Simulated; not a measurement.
LaCl3 in space group P6_3/m (No. 176; La on 2c, Cl on 6h) under volume change, LDA in a plane-wave PAW code, shape and atoms relaxed at each volume.

```json
[
 {"V (Å³/atom)": "22.553", "E − E(relaxed) (meV/atom)": "28.7", "P (GPa)": "4.47", "gap on the k-mesh (eV)": "3.83"},
 {"V (Å³/atom)": "23.297", "E − E(relaxed) (meV/atom)": "12.0", "P (GPa)": "2.75", "gap on the k-mesh (eV)": "3.88"},
 {"V (Å³/atom)": "24.040", "E − E(relaxed) (meV/atom)": "___", "P (GPa)": "___", "gap on the k-mesh (eV)": "___"},
 {"V (Å³/atom)": "24.784", "E − E(relaxed) (meV/atom)": "0.0", "P (GPa)": "0.00", "gap on the k-mesh (eV)": "3.90"},
 {"V (Å³/atom)": "25.527", "E − E(relaxed) (meV/atom)": "2.6", "P (GPa)": "-1.08", "gap on the k-mesh (eV)": "3.84"},
 {"V (Å³/atom)": "26.271", "E − E(relaxed) (meV/atom)": "___", "P (GPa)": "___", "gap on the k-mesh (eV)": "___"},
 {"V (Å³/atom)": "27.014", "E − E(relaxed) (meV/atom)": "20.5", "P (GPa)": "-2.68", "gap on the k-mesh (eV)": "3.70"}
]
```

**Question.** What belongs in the gaps?

**Answer.** 
- 26.271, E − E(relaxed) (meV/atom): 9.6
- 26.271, P (GPa): -1.95
- 26.271, gap on the k-mesh (eV): 3.77
- 24.040, E − E(relaxed) (meV/atom): 2.8
- 24.040, P (GPa): 1.27
- 24.040, gap on the k-mesh (eV): 3.91

**Question.** What does a third-order Birch–Murnaghan fit give for V₀, B₀ and B′?

**Answer.** V₀ = 24.79 Å³/atom, B₀ = 38.2 GPa, B′ = 4.6.

The first step of the workflow began from a Materials Project structure, measured or hypothetical; the Crystallography Open Database copy checked does not list it. Whether it is the stable phase at ambient conditions was not checked. The LDA relaxation kept the symmetry of its start; its stability against distortions is not shown here. Scalar-relativistic: spin–orbit coupling is off unless named, which matters more the heavier the elements.

Potentials: the later of the program's two PAW sets.
